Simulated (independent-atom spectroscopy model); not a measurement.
Neutron scattering length density of SrFe₂As₂

Material: SrFe₂As₂, density 6.09 g/cm³ (from a cell in the Crystallography Open Database). Calculated from tabulated bound coherent scattering lengths (real part) and cross sections, with absorption scaled as 1/v; nuclear scattering only.

Wavelength 2.5 Å.

* Scattering length density: 4.10 × 10⁻⁶ Å⁻²
* Critical q: 0.0144 Å⁻¹
* Absorption coefficient: 0.225 cm⁻¹
* Incoherent coefficient: 0.0103 cm⁻¹
* N × coherent cross section (no crystal structure): 0.415 cm⁻¹
* 1/e length, absorption and incoherent: 42.5 mm
* X-ray scattering length density at Cu Kα (rₑNΣf₁, Henke): 44.8 × 10⁻⁶ Å⁻²
